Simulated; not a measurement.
BeS:
```
CELL_PARAMETERS angstrom
      0.00000     2.31715     2.31715
      2.31715     0.00000     2.31715
      2.31715     2.31715     0.00000
ATOMIC_POSITIONS crystal
  S  0.00000 0.00000 0.00000
  Be 0.50000 0.50000 0.50000
```

Relaxed with r²SCAN.

### Question
Give charges and volumes of the independent atoms from Bader basins, r²SCAN (plane waves, PAW).

### Answer


```
atom  Bader charge (e)  Bader volume (Å³)
----  ----------------  -----------------
S1               -1.69               22.8
Be2              +1.69                2.1
```

Space group Fm-3m (rock salt). The start of the workflow was typed in or built on a structure type; neither database checked (COD, Materials Project) lists it. COD files the formula under space group No. 216, so this cell is another polymorph or a model. Its standing as an ambient phase is unchecked. The cell was relaxed with r²SCAN under the symmetry of its start; its stability against distortions is not shown here.

Potentials: the later of the program's two PAW sets.
